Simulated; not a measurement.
SiBi2O5 in space group Cmcm (No. 63; Pearson symbol oS32) under volume change, r²SCAN in a plane-wave PAW code, shape and atoms relaxed at each volume.

```json
[
 {"V (Å³/atom)": "12.533", "E − E(relaxed) (meV/atom)": "44.6", "P (GPa)": "12.65", "gap on the k-mesh (eV)": "3.17"},
 {"V (Å³/atom)": "12.946", "E − E(relaxed) (meV/atom)": "18.6", "P (GPa)": "7.68", "gap on the k-mesh (eV)": "3.22"},
 {"V (Å³/atom)": "13.360", "E − E(relaxed) (meV/atom)": "[?]", "P (GPa)": "[?]", "gap on the k-mesh (eV)": "[?]"},
 {"V (Å³/atom)": "13.773", "E − E(relaxed) (meV/atom)": "0.0", "P (GPa)": "-0.01", "gap on the k-mesh (eV)": "3.29"},
 {"V (Å³/atom)": "14.186", "E − E(relaxed) (meV/atom)": "3.8", "P (GPa)": "-2.86", "gap on the k-mesh (eV)": "3.31"},
 {"V (Å³/atom)": "14.599", "E − E(relaxed) (meV/atom)": "14.3", "P (GPa)": "-5.17", "gap on the k-mesh (eV)": "3.31"},
 {"V (Å³/atom)": "15.012", "E − E(relaxed) (meV/atom)": "[?]", "P (GPa)": "[?]", "gap on the k-mesh (eV)": "[?]"}
]
```

**Question.** Fill in the missing entries.

**Answer.** 
- 13.360, E − E(relaxed) (meV/atom): 4.4
- 13.360, P (GPa): 3.49
- 13.360, gap on the k-mesh (eV): 3.26
- 15.012, E − E(relaxed) (meV/atom): 30.1
- 15.012, P (GPa): -6.95
- 15.012, gap on the k-mesh (eV): 3.31

**Question.** What does a third-order Birch–Murnaghan fit give for V₀, B₀ and B′?

**Answer.** V₀ = 13.77 Å³/atom, B₀ = 103 GPa, B′ = 5.6.

The start of the workflow was typed in or built on a structure type; neither database checked (COD, Materials Project) lists it. Its standing as an ambient phase is unchecked. The r²SCAN relaxation kept the symmetry of its start; its stability against distortions is not shown here. Scalar-relativistic: spin–orbit coupling is off unless named, which matters more the heavier the elements.

Potentials: the earlier of the program's two PAW sets. The files were generated under PBE; for other functionals the program regenerates the frozen cores, and for LDA and PBEsol the local potential too.
